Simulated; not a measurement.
PbClF:
```
CELL_PARAMETERS angstrom
      4.01477     0.00000     0.00000
      0.00000     4.01477     0.00000
      0.00000     0.00000     7.06985
ATOMIC_POSITIONS crystal
  Pb 0.00000 0.50000 0.79196
  Pb 0.50000 0.00000 0.20804
  Cl 0.50000 0.00000 0.64678
  Cl 0.00000 0.50000 0.35322
  F  0.50000 0.50000 0.00000
  F  0.00000 0.00000 0.00000
```

Relaxed with LDA. Special points in fractions of this cell's reciprocal vectors: Γ (0.000, 0.000, 0.000); X (0.000, 0.500, 0.000); M (0.500, 0.500, 0.000); Z (0.000, 0.000, 0.500); R (0.000, 0.500, 0.500); A (0.500, 0.500, 0.500).

Question: List the band energies nearest the valence-band maximum at these points for LDA with spin–orbit coupling in a plane-wave PAW code.

Answer: In eV from the valence-band maximum; about four levels below and three above (degenerate sets whole), none deeper than 8.9 eV; points with the same levels are listed once.

```csv
k,below,above
Γ,-1.14 -1.14 -0.33 -0.33,4.05 4.05 4.46 4.46
X,-0.08 -0.08 -0.08 -0.08,3.77 3.77 3.77 3.77
M,-0.58 -0.58 -0.58 -0.58,4.48 4.48 4.48 4.48
Z,-0.93 -0.93 -0.04 -0.04,2.91 2.91 4.35 4.35
R,-0.12 -0.12 -0.12 -0.12,3.59 3.59 3.59 3.59
A,-1.20 -1.20 -1.20 -1.20,4.53 4.53 4.53 4.53
```

Space group P4/nmm. The workflow started from a Materials Project entry (that database holds measured and hypothetical structures alike); the Crystallography Open Database files this formula in space group No. 129, but the cells were not matched. Whether it is the stable phase at ambient conditions was not checked. Symmetry was held in the LDA relaxation; its stability against distortions is not shown here.

Potentials: the later of the program's two PAW sets.
